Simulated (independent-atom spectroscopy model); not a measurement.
X-ray reflectivity of TaN / La / CuO / Si

Model calculation of the specular X-ray reflectivity by Parratt recursion with Névot-Croce roughness and Henke factors; no beam divergence or background; θ is the grazing angle of incidence, not 2θ. Photon energy 8047.8 eV; layers from the top.

| layer | density (g/cm³) | thickness (nm) | roughness of its top (nm) |
| --- | --- | --- | --- |
| TaN | 13.73 | 1.79 | 0.41 |
| La | 5.72 | 4.42 | 0.6 |
| CuO | 5.91 | 42.1 | 0.27 |
| Si | 2.33 | substrate | 0.32 |

(θ (°), log₁₀ R): (0.070, -0.02), (0.090, -0.02), (0.110, -0.03), (0.130, -0.03), (0.150, -0.04), (0.170, -0.04), (0.190, -0.05), (0.210, -0.06), (0.230, -0.07), (0.250, -0.09), (0.270, -0.10), (0.290, -0.13), (0.310, -0.18), (0.330, -0.32), (0.350, -0.54), (0.370, -1.07), (0.390, -0.71), (0.410, -0.96), (0.430, -1.15), (0.450, -0.86), (0.470, -1.10), (0.490, -1.32), (0.510, -1.05), (0.530, -1.10), (0.550, -1.42), (0.570, -1.36), (0.590, -1.21), (0.610, -1.33), (0.630, -1.60), (0.650, -1.51), (0.670, -1.40), (0.690, -1.52), (0.710, -1.78), (0.730, -1.73), (0.750, -1.60), (0.770, -1.70), (0.790, -1.96), (0.810, -1.97), (0.830, -1.82), (0.850, -1.87), (0.870, -2.11), (0.890, -2.22), (0.910, -2.05), (0.930, -2.03), (0.950, -2.23), (0.970, -2.43), (0.990, -2.28), (1.010, -2.19), (1.030, -2.32), (1.050, -2.56), (1.070, -2.51), (1.090, -2.35), (1.110, -2.39), (1.130, -2.62), (1.150, -2.70), (1.170, -2.53), (1.190, -2.48), (1.210, -2.64), (1.230, -2.84), (1.250, -2.74)

The reflectivity stays below one half from 0.33° on. Away from its ends the grid shows 12 minima deeper than 0.02 in log₁₀ R, and log₁₀ R is -2.7 at 1.25°.
